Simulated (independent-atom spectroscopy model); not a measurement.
Model calculation of the angle-resolved photoelectron peak ratio of a uniform film on a substrate, with effective attenuation lengths from TPP-2M inelastic mean free paths (nominal band gaps) corrected for elastic scattering by the single-scattering albedo, Dirac-Hartree-Slater cross sections, magic-angle geometry in the dipole approximation. Angles are from the surface normal. Film W (18.26 g/cm³) on Si (2.33 g/cm³), photon energy 5414.7 eV, peaks W 3d5/2 (film) and Si 1s (substrate).

Attenuation lengths: 3.25 nm for the film peak in the film, 3.22 nm for the substrate peak in the film and 6.42 nm in the substrate.

Question: The model is R = R∞·[1 − exp(−d/(L_f cos θ))]/exp(−d/(L_s cos θ)), with L_f and L_s the lengths of the film and substrate peaks in the film, and R∞ = 2.250 the ratio of the two bulk signals. How thick is the film?

```
emission angle (°)  film/substrate ratio
                 0                  31.2
                10                  32.6
                20                  37.5
                30                  48.5
                40                  74.1
                45                   100
                50                   148
                55                   247
```

Answer: d = 8.7 nm. At normal emission 1 − exp(−d/L_f) = 0.931 and exp(−d/L_s) = 0.0672, which gives R ≈ 31.2.
